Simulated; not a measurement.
Input:

Input:
```yaml
crystal:
  lattice:
    - [0.0, 2.483074217, 2.483074217]
    - [2.483074217, 0.0, 2.483074217]
    - [2.483074217, 2.483074217, 0.0]
  atoms:
    - { symbol: Zn, position: [0.0, 0.0, 0.0] }
    - { symbol: S, position: [0.5, 0.5, 0.5] }
kpoints:
  mp_grid: { grid: [14, 14, 14] }
hamiltonian:
  xc: lda
  pseudopotentials: { paw: { folder: ./paw }, kind: paw }
scf:
  occupations: { method: fermi_dirac, width: 0.1 }
phonons:
  method: dfpt
  response_accuracy: low
  eigenvectors: true
  rigid_motions: translations
```

Output (shortened):

```
Pseudopotential: Zn, paw, valence charge 12
Pseudopotential: S, paw, valence charge 6
Functional definition: SPW92
Crystal: 2 atoms, lattice volume = 30.620 Å³
Basis set: ecut = 420 eV, 609 PW (Γ), exchange–correlation on 48×48×48 points (8 copies of the dense FFT grid, shifted against one another)
Bands: 13, of which v1, the nominal top of the filled ones, is band 9 counted from 1 (8 counted from 0)
Symmetry: 48 space group operations
k-points: 244 of 2744 (irreducible under 8 space group operations, time reversal used)
SCF iter   1: F=—  HF=-4116.973959 eV  |F-HF|=—  |Δ(HF+E_count)|=         —  Δρ=3.97e-2  dr2=2.42e-1  ethr=3.10e-3  ⟨swp⟩=6.2  Hψ=22440  notcnv=0
preconditioner: auto → none
SCF iter   2: F=—  HF=-4116.912017 eV  |F-HF|=—  |Δ(HF+E_count)|=   6.19e-2  Δρ=1.33e-2  dr2=4.11e-2  ethr=1.35e-3  ⟨swp⟩=2.0  Hψ=7816  notcnv=0
SCF iter   3: F=—  HF=-4116.903496 eV  |F-HF|=—  |Δ(HF+E_count)|=   8.52e-3  Δρ=1.02e-2  dr2=1.60e-2  ethr=2.28e-4  ⟨swp⟩=2.0  Hψ=6084  notcnv=0
SCF iter   4: F=—  HF=-4116.899289 eV  |F-HF|=—  |Δ(HF+E_count)|=   4.21e-3  Δρ=2.11e-3  dr2=9.21e-4  ethr=8.91e-5  ⟨swp⟩=2.0  Hψ=7276  notcnv=0
SCF iter   5: F=—  HF=-4116.899594 eV  |F-HF|=—  |Δ(HF+E_count)|=   3.05e-4  Δρ=9.15e-4  dr2=1.21e-4  ethr=5.12e-6  ⟨swp⟩=2.4  Hψ=5273  notcnv=0
SCF iter   6: F=—  HF=-4116.899663 eV  |F-HF|=—  |Δ(HF+E_count)|=   6.91e-5  Δρ=4.42e-5  dr2=4.03e-7  ethr=6.72e-7  ⟨swp⟩=2.2  Hψ=4926  notcnv=0
SCF iter   7: F=—  HF=-4116.899663 eV  |F-HF|=—  |Δ(HF+E_count)|=   2.09e-7  Δρ=6.64e-6  dr2=1.50e-8  ethr=2.24e-9  ⟨swp⟩=2.7  Hψ=5718  notcnv=0
SCF iter   8: F=—  HF=-4116.899663 eV  |F-HF|=—  |Δ(HF+E_count)|=   4.40e-9  Δρ=1.51e-6  dr2=4.29e-10  ethr=8.32e-11  ⟨swp⟩=2.4  Hψ=5153  notcnv=0
SCF iter   9: F=-4116.899663 eV  HF=-4116.899663 eV  |F-HF|=3.64e-12  |Δ(HF+E_count)|=  1.00e-10  Δρ=1.34e-7  dr2=5.68e-12  ethr=1.00e-12  ⟨swp⟩=5.5  Hψ=18317  notcnv=0
SCF 1 converged in 9 iterations: F = -4116.899663 eV  dr2 = 5.68e-12
DFPT response loops at Γ: preconditioner auto → Kerker (q_TF=auto, 2.497 Å⁻¹) (partly filled bands, converged f_vac=0.000) …
SCF converged after 9 iterations
Free energy (F): -4116.899663 eV
Harris-Foulkes:  -4116.899663 eV  (|F-HF|=3.64e-12)
Internal energy: -4116.889447 eV  (E = F + TS)
E sigma→0 (E₀):  -4116.894555 eV
Entropy (-TS):   -0.010216 eV (-5.108 meV/atom)
Fermi energy:    9.253504 eV
--- Per-component energies (eV) ---
  E_band       = 54.920056
  E_kinetic    = 255.414162
  E_local      = -1988.998030  (includes V_loc(G=0)·N_el)
  E_nonlocal   = 859.284043
  E_hartree    = 749.179814
  E_xc         = -166.848718
  E_vxc        = -135.776117  (∫ρ·V_xc dr)
  E_paw        = -2402.661663  (= ΣΔE_a)
  E_vpaw       = -433.363507  (= ΣTr[D̂ρ^β])
  E_aug_tail   = -0.000239  (compensation charges beyond the density's cutoff)
  E_ewald      = -1423.969157
  E_core_change = 1.710341  (= ΣΔE_core)
  E_smearing   = -0.010216  (= −TS)
  E_closure    = 0.000000  (closes the sum)
  Σ components = -4116.899663   (vs F -4116.899663, Δ=0.00e0)
  [band-id]    e_kinetic+e_local+e_nonlocal+2·e_hartree+e_vxc+e_vpaw+e_augmentation_tail = 54.919939   (vs E_band 54.920056, Δ=-1.17e-4)
--- Band table (eV; the first three rows and the last of 244) ---
  k-point 0: bands = ["-5.3041", "2.5103", "2.5103", "2.5258", "2.5258", "2.5258", "8.4362", "8.4362", "8.4362", "11.3123", "18.0344", "18.0344", "18.0344"]
  k-point 1: bands = ["-5.2363", "2.4911", "2.4911", "2.5162", "2.5341", "2.5341", "7.8793", "8.4608", "8.4608", "11.8031", "17.6228", "18.0556", "18.0556"]
  k-point 2: bands = ["-5.0369", "2.4345", "2.4345", "2.4825", "2.5612", "2.5612", "6.7777", "8.5322", "8.5322", "12.6588", "16.9523", "17.6676", "17.6676"]
  k-point 243: bands = ["-2.9829", "2.2562", "2.3662", "2.4217", "2.7873", "3.1776", "4.4857", "5.0786", "5.2086", "12.4344", "16.2789", "16.7152", "18.1671"]
--- Phonons (Γ-DFPT): 2 representative perturbations + reference, on 244 of 2744 k-points (Σ response iterations 6) ---
  ASR residual: 2.030e-4 → 0.000e0 eV/Å²; symmetrization residual: 2.861e-5 eV/Å²
  ASR residual per site (eV/Å²): 2.03e-4 7.49e-5
  Γ frequencies (cm⁻¹): 0.00 0.00 0.00 121.95 121.95 121.95
  non-analytic LO–TO correction: not included (Born effective charges unavailable; polar crystals: no LO–TO splitting at Γ)
```

Cost: about 40 core-seconds (a rough figure) on shared cores.

Space group Fm-3m (rock salt). This is a known high-pressure phase of the composition, computed here at zero pressure and temperature. The cell was relaxed with LDA under the symmetry of its start; of distortions, only those at the zone centre were tested. As this level gives no gap, phonon frequencies hold no LO–TO term and depend on the k-mesh and smearing (Fermi–Dirac, 0.1 eV here).

Potentials: the earlier of the program's two PAW sets. The files were generated under PBE; for other functionals the program regenerates the frozen cores, and for LDA and PBEsol the local potential too.

The program is a plane-wave DFT code.
